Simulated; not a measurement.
Values for one crystal, relaxed and computed with r²SCAN in a plane-wave PAW code; other levels are named.

```yaml
volume_per_atom: 11.00 Å³
electronic_character: metallic (no gap)
Pressure derivative B′: 4.6
Bulk modulus (Birch–Murnaghan fit): 273 GPa
Density of states at the Fermi level: 0.46 states/eV per atom (mean over ±0.08 eV)
Gap with spin–orbit coupling: none (metallic)
Formation energy from the elements (no fitted shifts): 0.063 eV/atom
```

Question: Pick the material that matches.
A. Nb2B3, Cmcm (Pearson symbol oS20)
B. BPt, NiAs type
C. BN, CsCl type
D. FeB2, P6/mmm (B on 2d, Fe on 1a)

Answer: B, BPt, NiAs type

Space group P6_3/mmc (NiAs type). The workflow started from an entry of the Crystallography Open Database (COD). Whether it is the stable phase at ambient conditions was not checked. The r²SCAN relaxation kept the symmetry of its start; whether a distortion lowers the energy is not shown. No spin polarisation was allowed. The references are the lowest solids computed at this level, not always the standard phases. Spin–orbit coupling is left out wherever it is not named.

Potentials: the later of the program's two PAW sets.
